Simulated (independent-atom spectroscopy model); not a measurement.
**X-ray reflectivity of Si / SrTiO₃ / Co / Hf / SiO₂**

Calculated: specular X-ray reflectivity by Parratt recursion with Névot-Croce roughness and Henke factors; no beam divergence or background; θ is the grazing angle of incidence, not 2θ. Photon energy 17479.3 eV; layers from the top.

```csv
layer,density (g/cm³),thickness (nm),roughness of its top (nm)
Si,1.99,4.06,0.1
SrTiO₃,4.53,1.94,0.65
Co,7.64,3.9,0.65
Hf,11.86,13.5,0.76
SiO₂,2.2,substrate,0.84
```

```csv
θ (°),log₁₀ R
0.07,-0.01
0.09,-0.01
0.11,-0.02
0.13,-0.03
0.15,-0.06
0.17,-0.10
0.19,-0.21
0.21,-0.54
0.23,-1.48
0.25,-2.41
0.27,-1.73
0.29,-1.95
0.31,-2.60
0.33,-2.42
0.35,-2.34
0.37,-2.84
0.39,-4.18
0.41,-2.72
0.43,-2.54
0.45,-2.78
0.47,-3.61
0.49,-4.45
0.51,-3.62
0.53,-3.79
0.55,-4.13
0.57,-3.71
0.59,-3.57
0.61,-3.83
0.63,-4.49
0.65,-4.15
0.67,-3.85
0.69,-3.95
0.71,-4.46
0.73,-5.67
0.75,-4.90
0.77,-4.81
0.79,-5.42
0.81,-6.00
0.83,-5.09
0.85,-5.04
0.87,-5.45
0.89,-5.63
0.91,-5.17
0.93,-5.04
0.95,-5.14
0.97,-5.20
0.99,-5.07
1.01,-4.99
1.03,-5.06
1.05,-5.21
```

The reflectivity stays below one half from 0.21° on. Away from its ends the grid shows 10 minima deeper than 0.02 in log₁₀ R, and log₁₀ R is -5.2 at 1.05°.
